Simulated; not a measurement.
Co:
```
CELL_PARAMETERS angstrom
      2.42773     0.00000     0.00000
     -1.21386     2.10248     0.00000
      0.00000     0.00000     7.86356
ATOMIC_POSITIONS crystal
  Co 0.00000 0.00000 0.00000
  Co 0.00000 0.00000 0.50000
  Co 0.33333 0.66667 0.25000
  Co 0.66667 0.33333 0.75000
```
The run started spin-polarised and ended ferromagnetic.

Relaxed with LDA. Special points in fractions of this cell's reciprocal vectors: Γ (0.000, 0.000, 0.000); M (0.500, 0.000, 0.000); K (0.333, 0.333, 0.000); A (0.000, 0.000, 0.500); L (0.500, 0.000, 0.500); H (0.333, 0.333, 0.500).

Task: List the band energies nearest the Fermi level at these points for the unnamed program at the LDA level (PAW).

Result: In eV from the Fermi level; about four levels below and three above (degenerate sets whole), none deeper than 8.9 eV; … stands for higher levels left out; points with the same levels are listed once.

| k | below | above |
|---|---|---|
| Γ ↑ | -0.97 -0.97 -0.51 -0.51 -0.29 | 7.00 15.70 … |
| M ↑ | -0.39 -0.29 -0.26 -0.24 | 0.21 1.37 2.77 |
| K ↑ | -0.75 -0.67 -0.67 -0.57 | 5.20 5.20 5.74 |
| A ↑ | -0.71 -0.71 -0.71 -0.71 | 10.04 10.04 … |
| L ↑ | -0.44 -0.44 -0.30 -0.30 | 1.44 1.44 3.03 3.03 |
| H ↑ | -0.66 -0.66 -0.50 -0.50 | 5.26 5.26 5.89 5.89 |
| Γ ↓ | -0.94 -0.94 -0.11 -0.07 -0.07 | 0.34 0.34 0.69 0.69 |
| M ↓ | -1.39 -0.90 -0.20 -0.18 | 0.61 1.23 1.25 |
| K ↓ | -1.89 -1.89 -1.65 -0.39 -0.39 | 0.42 0.42 0.90 |
| A ↓ | -1.12 -1.12 -1.12 -1.12 | 0.15 0.15 0.15 0.15 |
| L ↓ | -0.93 -0.93 -0.25 -0.25 | 0.84 0.84 1.25 1.25 |
| H ↓ | -1.81 -1.81 -0.38 -0.38 | 0.21 0.21 1.00 1.00 |

Space group P6_3/mmc (dhcp (α-La type)). The first step of the workflow began from a Materials Project structure, measured or hypothetical. Its sites differ from those of the usual phase in this space group: another stacking or structure type. The LDA relaxation kept the symmetry of its start; its stability against distortions is not shown here. Spin order of the final state: ferromagnetic, chosen from 5 collinear starts compared on coarse meshes (ties went to the first, and starts can fall back to one state), not a proven ground state.

Potentials: the later of the program's two PAW sets.
